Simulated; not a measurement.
What strain does to MgCdS2 (ordering on wurtzite)

An ordered 4-atom cell of MgCdS2 on the wurtzite lattice (P3m1), relaxed with r2SCAN in a plane-wave code. The symmetry is P3m1 (No. 156, trigonal); a = 4.093 Å, c = 6.626 Å in the conventional setting, 24.04 Å³ an atom. Around Mg lie 4 S at 2.45–2.47 Å; around Cd lie 4 S at 2.53–2.55 Å; around S lie 1 Mg at 2.45 Å and 3 Cd at 2.53 Å; around S lie 3 Mg at 2.47 Å and 1 Cd at 2.55 Å.

The axes x, y and z are those of this cell:
```
CELL_PARAMETERS angstrom
4.09336 0.00000 0.00000
-2.04668 3.54495 0.00000
0.00000 0.00000 6.62611
ATOMIC_POSITIONS crystal
Mg 0.33333 0.66667 0.99568
Cd 0.66667 0.33333 0.50190
S 0.33333 0.66667 0.36607
S 0.66667 0.33333 0.88635
```

Unstrained: The PBE gap is direct at Γ: 1.985 eV. The r2SCAN gap is direct at Γ: 2.494 eV. HSE06 gives a direct gap of 3.019 eV at Γ. Meshes: PBE 12×12×4, r2SCAN 12×12×4, HSE06 6×6×4. Strains are changes of length per length. After each strain the atoms were relaxed again with r2SCAN in this cell and within any symmetry left, so distortions that break it or need a larger cell weren't tested; points keep the names that they have in the unstrained zone. Note: simulated data, non-magnetic, for a generated structure that need not be the stable one.

Changes of the least gap in eV (an overlap counts as a negative gap):

| strain | volume change (%) | space group | PBE | r2SCAN | HSE06 | energy rise, r2SCAN (meV/atom) |
| --- | --- | --- | --- | --- | --- | --- |
| uniaxial -3.66 % along z | -3.7 | P3m1 | +0.144 | +0.151 | +0.164 | 9.4 |
| biaxial +2.48 % in x and y, z held | +5.0 | P3m1 | -0.117 | -0.124 | -0.128 | 12.0 |

Uniaxial -3.66 % along z, other directions held. HSE06: the gap goes from 3.019 to 3.183 eV (+0.164 eV); with r2SCAN the top three valence levels at Γ, grouped 2+1 from the top over 219 meV, become 2+1 over 74 meV. Stress change with r2SCAN, compression positive: xx +1.80, yy +1.80, zz +3.42 GPa.

Biaxial +2.48 % in x and y, z held. HSE06: the gap goes from 3.019 to 2.891 eV (-0.128 eV); with r2SCAN the top three valence levels at Γ, grouped 2+1 from the top over 219 meV, become 2+1 over 79 meV. Stress change with r2SCAN, compression positive: xx -3.06, yy -3.06, zz -1.84 GPa.

Spin-orbit coupling is left out.

The meshes of the hybrids are coarse, so their gaps aren't converged to the digits shown.

The splittings at Γ are without spin-orbit coupling, which regroups them where it is of like size.

Wall time of the runs with 4 atoms in the input: PBE single point (2 runs), 3.6 to 4.6 s each on 4 threads; r2SCAN single point (3 runs), 7.9 to 26 s each on 2 to 4 threads; PBE band structure, 14 s on 2 threads; r2SCAN relaxation, 33 s on 2 threads; PBE relaxation, 50 s on 2 threads; HSE06 single point (3 runs), 70 s to 2.5 min each on 2 to 4 threads. They ran on Arm Neoverse V1 (where recorded). Launch command of the longest: `dft run input.yaml --threads 2 --pin off --max-ram 2211MiB --backend cpu --events-out ev --progress --plain --runs-dir out`. This isn't a like-for-like benchmark. Some hosts were shared, so the times are rough. The program was a development build.
